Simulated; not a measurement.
Input file for the program:

Input:
```yaml
crystal:
  lattice:
    - [-2.11511765, 2.11511765, 6.900828131]
    - [2.11511765, -2.11511765, 6.900828131]
    - [2.11511765, 2.11511765, -6.900828131]
  atoms:
    - { symbol: La, position: [0.5, 0.5, 0.0] }
    - { symbol: La, position: [0.25, 0.75, 0.5] }
    - { symbol: Si, position: [0.8345764753, 0.3345764753, 0.5] }
    - { symbol: Si, position: [0.0845764753, 0.0845764753, 0.0] }
    - { symbol: Si, position: [0.9154235247, 0.9154235247, 0.0] }
    - { symbol: Si, position: [0.6654235247, 0.1654235247, 0.5] }
kpoints:
  mp_grid: { grid: [14, 14, 14] }
  band_path:
    path:
      - [[0.0, 0.0, 0.0], [0.0, 0.0, 0.5], [0.25, 0.25, 0.25], [0.0, 0.5, 0.0], [0.0, 0.0, 0.0], [0.5, 0.5, -0.5], [0.2734858696, 0.7265141304, -0.2734858696]]  # Γ-X-P-N-Γ-M-S
      - [[-0.2734858696, 0.2734858696, 0.2734858696], [0.0, 0.0, 0.0]]  # S_0-Γ
      - [[0.0, 0.0, 0.5], [-0.0469717392, 0.0469717392, 0.5]]  # X-R
      - [[0.5, 0.5, -0.0469717392], [0.5, 0.5, -0.5]]  # G-M
    npoints: 12
basis: { xc_grid: 2 }
hamiltonian:
  xc: lda
  pseudopotentials: { kind: paw }
scf:
  n_extra_bands: 12
  convergence: { dr2_threshold: 0.0000000001 }
  occupations: { method: gaussian, width: 0.05 }
checkpoint: { write: metal.run }
output:
  forces: true
  stress: true
  eigenvalues: true
  cutoff_correction: 700 eV
  dos:
    e_range: [-15.0, 12.0]
    de: 0.05
    nscf_kmesh: { grid: [21, 21, 21] }
    projected: { site_lists: { cell: [La, Si] } }
```

Output (shortened):

```
basis.fft_grid_basis auto: the FFT boxes are laid along the combinations [[1, 0, 1], [0, 1, 1], [0, 0, 1]] of the cell's own vectors, 4.230, 4.230 and 7.521 Å …
La: projections on atomic orbitals take those of the free atom [Kr 4d10] 4f0 5s2 5p6 5d1 6s2, of charge +0.00 (hamiltonian.pseudopotentials.projection_atoms) …
Pseudopotential: La, paw, valence charge 11
Pseudopotential: Si, paw, valence charge 4
Functional definition: SPW92
Crystal: 6 atoms, lattice volume = 123.490 Å³
Basis set: ecut = 420 eV, 2371 PW (Γ), FFT grids on a1+a3, a2+a3, a3, exchange–correlation on 60×60×108 points (8 copies of the dense FFT grid, shifted against one another)
Bands: 31, of which v1, the nominal top of the filled ones, is band 19 counted from 1 (18 counted from 0)
Symmetry: 16 space group operations
Space group: I41/amd (ITA 141), of the structure as read, at distance tolerance 5.0e-5 Å
k-points: 244 of 2744
SCF iter   1: F=—  HF=-14591.203516 eV  |F-HF|=—  |Δ(HF+E_count)|=         —  Δρ=4.53e-3  dr2=2.10e-2  ethr=1.77e-3  ⟨swp⟩=6.9  Hψ=39878  notcnv=0  defer=33
preconditioner: auto → Kerker (q_TF=auto, 2.242 Å⁻¹)
SCF iter   2: F=—  HF=-14591.197401 eV  |F-HF|=—  |Δ(HF+E_count)|=   6.11e-3  Δρ=2.31e-3  dr2=4.79e-3  ethr=5.53e-5  ⟨swp⟩=2.9  Hψ=16183  notcnv=0  defer=1601
SCF iter   3: F=—  HF=-14591.196443 eV  |F-HF|=—  |Δ(HF+E_count)|=   9.58e-4  Δρ=5.78e-4  dr2=3.53e-4  ethr=1.26e-5  ⟨swp⟩=3.1  Hψ=11974  notcnv=0  defer=1601
SCF iter   4: F=—  HF=-14591.196381 eV  |F-HF|=—  |Δ(HF+E_count)|=   6.24e-5  Δρ=6.57e-5  dr2=4.81e-6  ethr=9.28e-7  ⟨swp⟩=2.7  Hψ=10612  notcnv=0  defer=1601
SCF iter   5: F=—  HF=-14591.196379 eV  |F-HF|=—  |Δ(HF+E_count)|=   1.68e-6  Δρ=1.03e-5  dr2=1.57e-7  ethr=1.27e-8  ⟨swp⟩=2.9  Hψ=10754  notcnv=0  defer=1601
SCF iter   6: F=—  HF=-14591.196379 eV  |F-HF|=—  |Δ(HF+E_count)|=   1.86e-7  Δρ=1.74e-6  dr2=3.33e-9  ethr=4.13e-10  ⟨swp⟩=2.0  Hψ=11658  notcnv=0  defer=1601
SCF iter   7: F=-14591.196379 eV  HF=-14591.196379 eV  |F-HF|=1.82e-11  |Δ(HF+E_count)|=  2.20e-10  Δρ=2.52e-7  dr2=8.16e-11  ethr=1.00e-12  ⟨swp⟩=10.8  Hψ=47503  notcnv=0
SCF 1 converged in 7 iterations: F = -14591.196379 eV  dr2 = 8.16e-11
NSCF: frozen V_eff on 112 k-points
NSCF: frozen V_eff on 726 k-points
SCF converged after 7 iterations
Free energy (F): -14591.196379 eV
Harris-Foulkes:  -14591.196379 eV  (|F-HF|=1.82e-11)
Internal energy: -14591.192099 eV  (E = F + TS)
E sigma→0 (E₀):  -14591.194239 eV
Entropy (-TS):   -0.004280 eV (-0.713 meV/atom)
Estimated correction to a cutoff of 700 eV: -0.003398 eV
Fermi energy:    11.340078 eV
--- Per-component energies (eV) ---
  E_band       = 7.017737
  E_kinetic    = 555.331655
  E_local      = -642.259240  (includes V_loc(G=0)·N_el)
  E_nonlocal   = 307.081076
  E_hartree    = 211.842748
  E_xc         = -501.584722
  E_vxc        = -490.677479  (∫ρ·V_xc dr)
  E_paw        = -12432.956537  (= ΣΔE_a)
  E_vpaw       = -146.143832  (= ΣTr[D̂ρ^β])
  E_aug_tail   = 0.000024  (compensation charges beyond the density's cutoff)
  E_ewald      = -2089.629860
  E_core_change = 0.982756  (= ΣΔE_core)
  E_smearing   = -0.004280  (= −TS)
  E_closure    = 0.000000  (closes the sum)
  Σ components = -14591.196379   (vs F -14591.196379, Δ=0.00e0)
  [band-id]    e_kinetic+e_local+e_nonlocal+2·e_hartree+e_vxc+e_vpaw+e_augmentation_tail = 7.017700   (vs E_band 7.017737, Δ=-3.70e-5)
--- Forces (eV/Å), atoms counted from 1 ---
  atom   1  La     0.00000000     0.00000000     0.00000000
  atom   2  La     0.00000000     0.00000000     0.00000000
  atom   3  Si     0.00000000     0.00000000    -0.00016323
  atom   4  Si     0.00000000     0.00000000    -0.00016323
  atom   5  Si     0.00000000     0.00000000     0.00016323
  atom   6  Si     0.00000000     0.00000000     0.00016323
  max |Σ_I F_I| component: 1.73e-18 eV/Å
--- Stress (GPa, compression-positive) ---
       -0.001383       0.000000       0.000000
        0.000000      -0.001383       0.000000
        0.000000       0.000000       0.001516
  P = ⅓ Tr σ = -0.0004 GPa (-0.004 kbar)
--- Band table (eV; the first three rows and the last of 244) ---
  k-point 0: bands = ["-21.0446", "-20.9814", "-5.3348", "-4.7270", "-4.7270", "-4.7062", "-4.7062", "-4.5388", "-0.1210", "2.6627", "3.0491", "7.7591", "7.7591", "8.5539", "8.5954", "9.0620", "9.0620", "10.4543", "10.5147", "11.3222", "12.0231", "12.5306", …
  k-point 1: bands = ["-21.0417", "-20.9802", "-5.3150", "-4.7531", "-4.7488", "-4.7481", "-4.7240", "-4.5340", "0.0026", "2.6526", "3.1150", "7.3834", "7.3926", "8.5147", "8.8464", "9.1093", "9.1493", "10.5700", "10.7694", "11.2451", "11.8962", "11.9517", …
  k-point 2: bands = ["-21.0337", "-20.9773", "-5.2596", "-4.8519", "-4.8185", "-4.8022", "-4.7723", "-4.5292", "0.3274", "2.6412", "3.2274", "6.7794", "6.8603", "8.1334", "8.6351", "9.3390", "10.0136", "10.6162", "10.8021", "11.1287", "11.4488", "11.9215", …
  k-point 243: bands = ["-21.0131", "-21.0131", "-4.9726", "-4.9726", "-4.8009", "-4.8009", "-4.6295", "-4.6295", "0.8022", "0.8022", "5.6656", "5.6656", "7.7928", "7.7928", "8.9671", "8.9671", "9.0007", "9.0007", "11.6663", "11.6663", "12.3748", "12.3748", …
```

Cost: roughly 4 core-minutes on shared cores.

Space group I4_1/amd. The workflow started from a Materials Project entry (that database holds measured and hypothetical structures alike); the Crystallography Open Database files this formula in space group No. 141, but the cells were not matched. Its standing as an ambient phase is unchecked. Symmetry was held in the LDA relaxation; whether a distortion lowers the energy is not shown. Spin–orbit coupling is left out wherever it is not named.

Potentials: the later of the program's two PAW sets.

The program is a plane-wave DFT code.
